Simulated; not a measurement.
CaF₂:
```cif
data_Ca2F4
_chemical_formula_sum 'Ca2 F4'
_space_group_name_H-M_alt 'P63/mmc'
_space_group_IT_number 194
_space_group_name_Hall '-P 6c 2c'
_cell_length_a 3.62058
_cell_length_b 3.62058
_cell_length_c 7.21808
_cell_angle_alpha 90.000
_cell_angle_beta 90.000
_cell_angle_gamma 120.000
loop_
_atom_site_label
_atom_site_type_symbol
_atom_site_symmetry_multiplicity
_atom_site_Wyckoff_symbol
_atom_site_fract_x
_atom_site_fract_y
_atom_site_fract_z
_atom_site_occupancy
Ca1 Ca 2 c 0.33333 0.66667 0.25000 1
F1 F 4 f 0.66667 0.33333 0.09252 1
```

Relaxed with PBEsol. The unnamed program at the PBEsol level (PAW) gives a gap of 5.14 eV.

Question: What gap does HSE06 give on the same cell (PAW)?

Answer: 7.23 eV, 2.09 eV more. The hybrid was solved on a coarser mesh and at special points; its gap is the smallest among all of these.

```json
[
 {"k": "Γ", "v1 PBEsol": "0.00", "c1 PBEsol": "5.14", "v1 HSE06": "0.00", "c1 HSE06": "7.23"},
 {"k": "A", "v1 PBEsol": "-0.65", "c1 PBEsol": "5.91", "v1 HSE06": "___", "c1 HSE06": "___"},
 {"k": "K", "v1 PBEsol": "-0.07", "c1 PBEsol": "5.93", "v1 HSE06": "___", "c1 HSE06": "___"},
 {"k": "H", "v1 PBEsol": "-0.34", "c1 PBEsol": "6.20", "v1 HSE06": "___", "c1 HSE06": "___"},
 {"k": "M", "v1 PBEsol": "-0.05", "c1 PBEsol": "6.17", "v1 HSE06": "___", "c1 HSE06": "___"},
 {"k": "L", "v1 PBEsol": "-0.35", "c1 PBEsol": "6.42", "v1 HSE06": "-0.33", "c1 HSE06": "8.67"}
]
```

Question: Top valence (v1) and lowest conduction level (c1) in eV from each method's valence maximum (which need not be a listed point): supply the withheld HSE06 values.

Answer: 
- H, v1 HSE06: -0.32
- H, c1 HSE06: 8.46
- M, v1 HSE06: -0.03
- M, c1 HSE06: 8.42
- A, v1 HSE06: -0.64
- A, c1 HSE06: 8.01
- K, v1 HSE06: -0.06
- K, c1 HSE06: 8.17

Cost on shared cores: the PBEsol run (SCF on a 9×9×4 mesh, then bands and DOS) around 28 core-seconds (rough), the HSE06 run (SCF on 5×5×3, then a few points) around 90 core-seconds (rough); the tasks are unlike.

Space group P6_3/mmc. The start of the workflow was typed in or built on a structure type; neither database checked (COD, Materials Project) lists it. It is not the phase usual at ambient conditions (space group No. 225). Symmetry was held in the PBEsol relaxation; its stability against distortions is not shown here.

Potentials: the earlier of the program's two PAW sets. The files were generated under PBE; for other functionals the program regenerates the frozen cores, and for LDA and PBEsol the local potential too.
